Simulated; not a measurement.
BiPd (NiAs type, space group No. 194) at seven volumes, plane-wave PAW LDA, shape and atoms relaxed at each. One row is withheld.

| V (Å³/atom) | P (GPa) |
|---|---|
| 19.587 | 13.77 |
| 20.233 | 8.31 |
| 20.879 | 3.78 |
| 21.525 | 0.00 |
| 22.170 | -3.16 |
| 22.816 | -5.81 |
| 23.462 | ? |

Q: Fit the shown pressures and predict the withheld one.

A: P = (3/2)B₀(x^(7/2) − x^(5/2))[1 + (3/4)(B′ − 4)(x − 1)] with x = (V₀/V)^(2/3). Least squares on the six rows gives V₀ = 21.524 Å³/atom, B₀ = 115 GPa, B′ = 5.01. At V = 23.462, x = 0.9441 and P = -7.99 GPa. The run itself gave -8.01 GPa.

Space group P6_3/mmc (NiAs type). The workflow started from a Materials Project entry (that database holds measured and hypothetical structures alike); the Crystallography Open Database files this formula in space group No. 194, but the cells were not matched. Whether it is the stable phase at ambient conditions was not checked. The cell was relaxed with LDA under the symmetry of its start; of distortions, only those at the zone centre were tested. No spin polarisation was allowed. Scalar-relativistic: spin–orbit coupling is off unless named, which matters more the heavier the elements.

Potentials: the later of the program's two PAW sets.
